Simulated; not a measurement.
TiPbO$_{3}$:
```cif
data_O3PbTi
_chemical_formula_sum 'Ti1 Pb1 O3'
_space_group_name_H-M_alt 'P4mm'
_space_group_IT_number 99
_space_group_name_Hall 'P 4 -2'
_cell_length_a 3.84229
_cell_length_b 3.84229
_cell_length_c 4.48474
_cell_angle_alpha 90.000
_cell_angle_beta 90.000
_cell_angle_gamma 90.000
loop_
_atom_site_label
_atom_site_type_symbol
_atom_site_symmetry_multiplicity
_atom_site_Wyckoff_symbol
_atom_site_fract_x
_atom_site_fract_y
_atom_site_fract_z
_atom_site_occupancy
Ti1 Ti 1 b 0.50000 0.50000 0.47498 1
Pb1 Pb 1 a 0.00000 0.00000 0.02349 1
O1 O 1 b 0.50000 0.50000 0.86325 1
O2 O 2 c 0.00000 0.50000 0.37214 1
```

Relaxed at zero pressure with the unnamed program at the r²SCAN level (PAW).

Task: The volume is raised by 9 % and shape and atoms relax at that volume. What pressure results, and how do the axes share the change?

Result: -3.7 GPa; a -0.2 %, b -0.2 %, c 9.4 %; the energy rises by 14 meV/atom.

Task: Give the new structure.

Result: 
Space group P4mm (No. 99); a = b = 3.834 Å, c = 4.908 Å, α = β = γ = 90.00°

```
atom  site  symmetry       x       y       z
----  ----  --------  ------  ------  ------
Ti      1b       4mm  0.5000  0.5000  0.4830
Pb      1a       4mm  0.0000  0.0000  0.0537
O       1b       4mm  0.5000  0.5000  0.8339
O       2c      2mm.  0.0000  0.5000  0.3677
```

The phase is kept; no other phase was compared at this pressure.

Its axis ratio c/a = 1.17 departs by over 6 % from that of the usual cell of this phase: another minimum, or an error of the functional. Symmetry was held in the r²SCAN relaxation; phonons on a q-mesh show no instability. No spin polarisation was allowed. Scalar-relativistic: spin–orbit coupling is off unless named, which matters more the heavier the elements.

Potentials: the later of the program's two PAW sets.
